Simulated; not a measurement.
An input:

Input:
```yaml
crystal:
  lattice:
    - [0.0, 2.1664057506, 2.1664057506]
    - [2.1664057506, 0.0, 2.1664057506]
    - [2.1664057506, 2.1664057506, 0.0]
  atoms:
    - { symbol: Ti, position: [0.0, 0.0, 0.0] }
    - { symbol: C, position: [0.5, 0.5, 0.5] }
kpoints:
  mp_grid: { grid: [16, 16, 16] }
  band_path:
    path:
      - [[0.0, 0.0, 0.0], [0.5, 0.0, 0.5], [0.625, 0.25, 0.625]]  # Γ-X-U
      - [[0.375, 0.375, 0.75], [0.0, 0.0, 0.0], [0.5, 0.5, 0.5], [0.5, 0.25, 0.75], [0.5, 0.0, 0.5]]  # K-Γ-L-W-X
    npoints: 18
basis: { xc_grid: 2 }
hamiltonian:
  xc: pbe
  pseudopotentials: { kind: paw }
scf:
  n_extra_bands: 8
  convergence: { dr2_threshold: 0.0000000001 }
  occupations: { method: gaussian, width: 0.05 }
checkpoint: { write: metal.run }
output:
  forces: true
  stress: true
  eigenvalues: true
  cutoff_correction: 700 eV
  dos:
    e_range: [-15.0, 12.0]
    de: 0.05
    nscf_kmesh: { grid: [25, 25, 25] }
    projected: { site_lists: { cell: [C, Ti] } }
```

Question: How many symmetry operations and irreducible k-points will the run report?

Answer: 48 operations, 145 of 4096 k-points.

Question: With a cutoff of 420 eV, how many plane waves at Γ?

Answer: 411.

It took roughly 7 core-seconds on shared server cores.

Space group Fm-3m (rock salt). Symmetry was held in the PBE relaxation. The run is not spin-polarised.

Potentials: the later of the program's two PAW sets.

The program is a plane-wave DFT code.
